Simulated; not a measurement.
## Computed properties of AlSiCN

AlSiCN:
```
CELL_PARAMETERS angstrom
      3.09404     0.00000     0.00000
     -1.54702     2.67952     0.00000
      0.00000     0.00000     5.02682
ATOMIC_POSITIONS crystal
  Al 0.33333 0.66667 0.50720
  Si 0.66667 0.33333 0.99732
  C  0.33333 0.66667 0.10845
  N  0.66667 0.33333 0.63702
```

Space group P3m1 (No. 156); conventional cell a = 3.0940 Å, b = 3.0940 Å, c = 5.0268 Å, α = 90.00°, β = 90.00°, γ = 120.00°.

Method: PBEsol in a plane-wave PAW code. The cell and atoms are relaxed at this level. Other levels are named where they apply.

Cell and energy:

| Quantity | Value |
|---|---|
| Volume per atom | 10.42 Å³ |
| Density | 3.23 g/cm³ |
| Formation energy from the elements (no fitted shifts) | -0.83 eV/atom |

Electronic structure:

| Item | Result |
|---|---|
| Band gap | 3.26 eV (indirect) |
| Valence-band maximum | at Γ |
| Conduction-band minimum | at K (2 equivalent valleys) |
| Smallest direct gap on the standard path | 4.10 eV |
| Electron effective mass | 0.32, 0.49, 0.49 mₑ (principal values) |
| Hole effective mass, band 1 of 2 at the edge | 1.4 along x, 4.3 along z (mₑ) |
| Hole effective mass, band 2 of 2 at the edge | 0.26 along x, 4.3 along z (mₑ) |
| HSE06 gap on the PBEsol cell | 4.43 eV |

Mechanics:

| Item | Value |
|---|---|
| Bulk modulus (Birch–Murnaghan fit) | 2090 kbar |
| Pressure derivative B′ | 3.9 |
| Elastic constants (relaxed ions, GPa) | C11 = 438, C12 = 121, C13 = 84.6, C14 = -6.2, C33 = 428, C44 = 114 |
| Mechanical stability | stable (all eigenvalues of C positive) |
| Hill bulk and shear moduli | 209 and 142 GPa |
| Young's modulus | 348 GPa |
| Poisson's ratio | 0.22 |
| Debye temperature from the elastic constants | 1000 K |
| Piezoelectric stress constants (proper, relaxed ions, C/m²) | e15 = e24 = 0.34, e16 = e21 = -0.16, e22 = 0.16, e31 = e32 = 0.48, e33 = -1.15 |

Dielectric response:

| Property | Result |
|---|---|
| Electronic dielectric constant ε∞ (DFPT) | 5.82 (xx = yy), 5.86 (zz) |
| Static dielectric constant ε0 (ions relaxed, cell fixed) | 9.53 (xx = yy), 11.1 (zz) |
| Born charges (a third of the trace) | Al +2.67, Si +2.81, C -2.73, N -2.75 e |
| Largest static χ(2) component | 9.7 pm/V |

Phonons:

| Item | Result |
|---|---|
| Highest zone-centre frequency (without LO–TO term) | 791 cm⁻¹ |
| Zone-centre stability | no imaginary mode at Γ |
| Dynamical stability on the path | stable (no imaginary branch) |
| Zero-point energy | 102.2 meV/atom |
| Vibrational entropy at 300 K | 9.7 J/(K·mol of atoms) |

The workflow started from a Materials Project entry (that database holds measured and hypothetical structures alike); the Crystallography Open Database copy checked does not list it. Whether it is the stable phase at ambient conditions was not checked. Symmetry was held in the PBEsol relaxation. Signs of piezoelectric constants follow the polarity of the cell as given. The references are the lowest solids computed at this level, not always the standard phases (solids in place of the gases).

Potentials: the later of the program's two PAW sets.
